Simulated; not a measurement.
This input for AlB2-type RaSi2 was spoiled on purpose:

```yaml
crystal:
  lattice:
    - [4.212121714291, 2.886734639519e-11, 0.0]
    - [-2.10606085717, 3.647804408393, 0.0]
    - [0.0, 0.0, 5.2925288527]
  atoms:
    - { symbol: Ra, position: [0.0, 0.0, 0.0] }
    - { symbol: Si, position: [0.3333333333333, 0.6666666666667, 0.5] }
    - { symbol: Si, position: [0.6666666666667, 0.3333333333333, 0.5] }
basis:
  ecutwfc: 600
  ecutrho_ratio: 0
kpoints:
  mp_grid: { grid: [10, 10, 8] }
hamiltonian:
  xc: pbe
scf:
  occupations: { method: gaussian, width: 0.05 }
  max_iter: 100
output:
  forces: true
  stress: true
```

Launched as:
```sh
dft run input.yaml --threads 2 --pin off --max-ram 3072MiB --backend cpu --events-out ev --progress --plain --runs-dir out
```

Q: What is wrong with it?

A: A density cutoff under the waves'. Against the sound input: basis.ecutrho_ratio: 5 → 0 (the cap on iterations is only a precaution).

What the program printed:

```
Error: invalid value for `basis.ecutrho_ratio`: must be in [1, 1024]; got 0
```

The input was refused before any iteration. It ran for 0.04 s on 2 threads of Arm Neoverse V1 (shared host), peak memory 0.07 GiB. The run before the change (PBE, 600 eV, 10×10×8 mesh) gave:

```tsv
run	P (GPa)	gap on the mesh (eV)	cell moment (μB)	largest force component (eV/Å)
sound	0.0	metal	–	0.000
```

The start was a prototype's sites filled with these elements, not a measured cell.
